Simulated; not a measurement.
SnS₂ (CdI2 type)

```
SnS2
1.0
    7.33890     0.00000     0.00000
   -1.83473     3.17784     0.00000
    0.00000     0.00000     5.80763
Sn S
2 4
Direct
  0.00000   0.00000   0.00000
  0.50000   0.00000   0.00000
  0.16667   0.66667   0.25455
  0.66667   0.66667   0.25455
  0.33333   0.33333   0.74545
  0.83333   0.33333   0.74545
```

In each cell atom 1 (Sn, nearest neighbour S at 2.583 Å; its periodic images, 3.7 Å or more away, move with it) moves by s·(0.577, 0.577, 0.577) (along Cartesian [111]), the rest being held.

Level of theory: PBE-D3(BJ) (plane waves to 420 eV, PAW, scalar-relativistic). k mesh 4×8×5 (Γ-centred), Fermi-Dirac smearing 0.05 eV. E stands for the smeared free energy. Compression counts positive. F∥ is the force on the atom along that direction. F⊥ is the part of the force across the line. SnS2 was relaxed with its symmetry unable to fall. The PAW data are the program's earlier set. ΔE is measured from the undisplaced structure.

```csv
s (Å),ΔE (eV/cell),F∥ (eV/Å),|F⊥| (eV/Å),P (GPa)
-0.260,0.472,3.658,0.302,1.15
-0.208,0.301,2.909,0.270,0.73
-0.156,0.169,2.172,0.222,0.41
-0.104,0.075,1.443,0.158,0.18
-0.052,0.019,0.720,0.082,0.05
0.000,0.000,0.000,0.000,0.00
0.052,0.019,-0.720,0.082,0.05
0.104,0.075,-1.443,0.158,0.18
0.156,0.169,-2.172,0.222,0.41
0.208,0.301,-2.909,0.270,0.73
0.260,0.472,-3.658,0.302,1.15
```

Key numbers:

- Energy at s = 0.260 Å = 472 meV/cell
- Force along the line at s = -0.260 Å = 3.66 eV/Å
- Symmetry of the curve = even: the same for both signs
- Shape of the curve = a single well with its minimum at or next to zero displacement
- Force constant k = d²E/ds² at s = 0 (finite differences) = 13.8 eV/Å²
- Harmonic estimate at the end of the scan = ½ks² = 468 meV/cell against the computed 472 meV/cell, so the well is close to harmonic there

(A displaced cell: forces are minus the slopes of the energy, force constants its curvatures, and phonons follow from these.)
